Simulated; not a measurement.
Data:

IrO$_{2}$:
```
IrO2
1.0
    4.52818     0.00000     0.00000
    0.00000     4.52818     0.00000
    0.00000     0.00000     3.18079
Ir O
2 4
Direct
  0.50000   0.50000   0.50000
  0.00000   0.00000   0.00000
  0.69144   0.69144   0.00000
  0.30856   0.30856   0.00000
  0.80856   0.19144   0.50000
  0.19144   0.80856   0.50000
```

This is the PBE-relaxed structure.

**Question.** All from plane-wave PAW PBE, unless another level is named. Estimate the electronic character.

**Answer.** metallic (no gap).

**Question.** Next, the density of states at the Fermi level?

**Answer.** 0.51 states/eV per atom (mean over ±0.08 eV).

**Question.** Predict the formation energy from the elements (no fitted shifts).

**Answer.** -75 kJ/mol-atom.

Space group P4_2/mnm (rutile). The PBE relaxation kept the symmetry of its start. No spin polarisation was allowed. The references are the lowest solids computed at this level, not always the standard phases (solids in place of the gases). Scalar-relativistic: spin–orbit coupling is off unless named, which matters more the heavier the elements.

Potentials: the later of the program's two PAW sets.
